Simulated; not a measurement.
A starting guess for CeO2:

```yaml
crystal:
  lattice:
    - [1.53000, 0.88335, 5.92393]
    - [-1.53000, 0.88335, 5.92393]
    - [0.00000, -1.76669, 5.92393]
  atoms:
    - { symbol: Ce, position: [0.00000, 0.00000, 0.00000], spin: 1.0 }
    - { symbol: O, position: [0.24770, 0.24770, 0.24770] }
    - { symbol: O, position: [0.41900, 0.41900, 0.41900] }
```

What pressure and largest force component does PBE (plane waves, PAW) find here?

3.8 GPa and 3.55 eV/Å.

Cell and atoms are relaxed under the start's symmetry. What changes?

The volume grows by 10.2 % and the energy changes by -683 meV/atom; space group R3m. Structure at the end of this first relaxation, on a 9×9×9 k-mesh:
```yaml
crystal:
  lattice:
    - [1.71300, 0.98900, 5.20644]
    - [-1.71300, 0.98900, 5.20644]
    - [0.00000, -1.97800, 5.20644]
  atoms:
    - { symbol: Ce, position: [0.00017, 0.00017, 0.00017] }
    - { symbol: O, position: [0.25714, 0.25714, 0.25714] }
    - { symbol: O, position: [0.40939, 0.40939, 0.40939] }
```

A made-up cell: these elements were put on the sites of a structure type; neither database checked (COD, Materials Project) lists it. It is not the phase usual at ambient conditions (space group No. 225). Symmetry was held in the PBE relaxation; whether a distortion lowers the energy is not shown. The workflow began spin-polarised and lost its moments. The 4f shell is in the valence. No Hubbard U is applied. A crystal of weakly bound layers computed without a dispersion correction: the cell and the soft elastic constants depend strongly on that. Scalar-relativistic: spin–orbit coupling is off unless named, which matters more the heavier the elements.

Potentials: the later of the program's two PAW sets.
